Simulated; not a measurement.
A 6-atom cell of CsLi2Cl3 (Immm) from a materials database, relaxed with r2SCAN, was run under altered settings. All numbers are computed, without spin polarisation but where a row says otherwise.

```
Cs Li Cl
1.0
    -2.29984    2.58254    6.14081
     2.29984   -2.58254    6.14081
     2.29984    2.58254   -6.14081
Cs Li Cl
1 2 3
Direct
  0.50000 0.50000 0.00000
  0.80713 0.80713 0.00000
  0.19287 0.19287 0.00000
  0.26702 0.76702 0.50000
  0.73298 0.23298 0.50000
  0.00000 0.00000 0.00000
```

The base run's other keys:
```yaml
kpoints:
  mp_grid: { grid: [4, 4, 4] }
hamiltonian:
  xc: hse06
scf:
  occupations: { method: fixed }
  n_extra_bands: 5
```

It takes 11 iterations with 2843 plane waves at 420 eV and 18 k points, and leaves a mean stress of +0.25 GPa. The gap over this mesh is 6.730 eV. It ran on 4 threads of Arm Neoverse N1, with other jobs on the host.

Outcomes, with energy and stress as changes against the base:
```csv
setting,outcome,ΔF (meV/atom),Δ mean stress (GPa),gap on the mesh (eV),iterations,wall time
"PBE hybrid, exx coeff 0.4, omega 0.2078 1/Å",converged,–,-0.3,7.528,13,79 s
"scf.exx.q_mesh: [3, 3, 3]",refused,–,–,–,–,1.1 s
basis.ecutwfc: 900,cut off,–,–,–,3,2.7 min
```
A dash marks a value that wasn't obtained or can't be compared. «Cut off» means the job's short time limit, which needn't be the setting's fault. Stress is positive in compression. The base took 76 s.

- PBE hybrid, exx coeff 0.4, omega 0.2078 1/Å. That is 40 % exact exchange, screened with ω = 0.2078 1/Å, against HSE06's 25 % screened at 0.208 1/Å. The mean stress moves by -0.3 GPa and the gap on the mesh by +0.798 eV (to 7.528). Totals of different functionals aren't comparable.
- scf.exx.q_mesh: [3, 3, 3]. The input is refused before any iteration. Error: invalid value for `scf.exx.q_mesh`: must divide elementwise kpoints.mp_grid.grid
- basis.ecutwfc: 900. The run had no result when its short time limit came, after 3 iterations (the base needs 11).

The runs are scalar-relativistic, without spin-orbit coupling.

The stress of a hybrid is loosely converged in these runs.
